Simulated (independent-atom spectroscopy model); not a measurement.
## X-ray reflectivity of SiO₂ / VO₂ / GaN

Model calculation of the specular X-ray reflectivity by Parratt recursion with Névot-Croce roughness and Henke factors; no beam divergence or background; θ is the grazing angle of incidence, not 2θ. Photon energy 8047.8 eV; layers from the top.

| layer | density (g/cm³) | thickness (nm) | roughness of its top (nm) |
| --- | --- | --- | --- |
| SiO₂ | 2.12 | 2.62 | 0.87 |
| VO₂ | 4.21 | 1.72 | 0.28 |
| GaN | 6.15 | substrate | 0.24 |

| θ (°) | log₁₀ R |
| --- | --- |
| 0.1 | -0.01 |
| 0.15 | -0.01 |
| 0.2 | -0.02 |
| 0.25 | -0.03 |
| 0.3 | -0.05 |
| 0.35 | -0.61 |
| 0.4 | -1.34 |
| 0.45 | -1.85 |
| 0.5 | -2.31 |
| 0.55 | -2.75 |
| 0.6 | -3.21 |
| 0.65 | -3.67 |
| 0.7 | -4.06 |
| 0.75 | -4.21 |
| 0.8 | -4.20 |
| 0.85 | -4.17 |
| 0.9 | -4.19 |
| 0.95 | -4.24 |
| 1 | -4.32 |
| 1.05 | -4.45 |
| 1.1 | -4.61 |
| 1.15 | -4.80 |
| 1.2 | -5.04 |
| 1.25 | -5.32 |
| 1.3 | -5.60 |
| 1.35 | -5.72 |
| 1.4 | -5.62 |
| 1.45 | -5.45 |
| 1.5 | -5.30 |
| 1.55 | -5.19 |
| 1.6 | -5.12 |
| 1.65 | -5.07 |
| 1.7 | -5.04 |
| 1.75 | -5.02 |
| 1.8 | -5.02 |
| 1.85 | -5.03 |
| 1.9 | -5.05 |
| 1.95 | -5.07 |
| 2 | -5.10 |
| 2.05 | -5.13 |
| 2.1 | -5.16 |
| 2.15 | -5.20 |
| 2.2 | -5.23 |
| 2.25 | -5.27 |
| 2.3 | -5.31 |
| 2.35 | -5.36 |
| 2.4 | -5.40 |
| 2.45 | -5.44 |
| 2.5 | -5.49 |
| 2.55 | -5.54 |
| 2.6 | -5.59 |
| 2.65 | -5.65 |
| 2.7 | -5.71 |
| 2.75 | -5.77 |
| 2.8 | -5.84 |
| 2.85 | -5.91 |
| 2.9 | -5.98 |
| 2.95 | -6.06 |
| 3 | -6.14 |
| 3.05 | -6.23 |

The reflectivity stays below one half from 0.35° on. Away from its ends the grid shows 2 minima deeper than 0.02 in log₁₀ R, and log₁₀ R is -6.2 at 3.05°.
